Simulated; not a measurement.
La3In:
```
La3In
1.0
    5.07767     0.00000     0.00000
    0.00000     5.07767     0.00000
    0.00000     0.00000     5.07767
La In
3 1
Direct
  0.50000   0.50000   0.00000
  0.00000   0.50000   0.50000
  0.50000   0.00000   0.50000
  0.00000   0.00000   0.00000
```

Relaxed with PBE. Special points in fractions of this cell's reciprocal vectors: Γ (0.000, 0.000, 0.000); X (0.000, 0.500, 0.000); M (0.500, 0.500, 0.000); R (0.500, 0.500, 0.500).

Task: List the band energies nearest the Fermi level at these points for PBE (plane waves, PAW).

Result: In eV from the Fermi level; about four levels below and three above (degenerate sets whole), none deeper than 8.9 eV; points with the same levels are listed once.

```csv
k,below,above
Γ,-0.89 -0.89 -0.85 -0.85 -0.85,0.78 0.78 0.78
X,-1.22 -0.73 -0.73 -0.56,0.59 1.00 1.08
M,-1.37 -1.37 -0.03 -0.03,0.23 0.64 1.02 1.02
R,-5.33 -1.11 -1.11 -1.11,0.25 0.25 0.25
```

Space group Pm-3m (Cu3Au type). The first step of the workflow began from a Materials Project structure, measured or hypothetical; the Crystallography Open Database files this formula in space group No. 221, but the cells were not matched. Its standing as an ambient phase is unchecked. The PBE relaxation kept the symmetry of its start; of distortions, only those at the zone centre were tested. Scalar-relativistic: spin–orbit coupling is off unless named, which matters more the heavier the elements.

Potentials: the later of the program's two PAW sets.
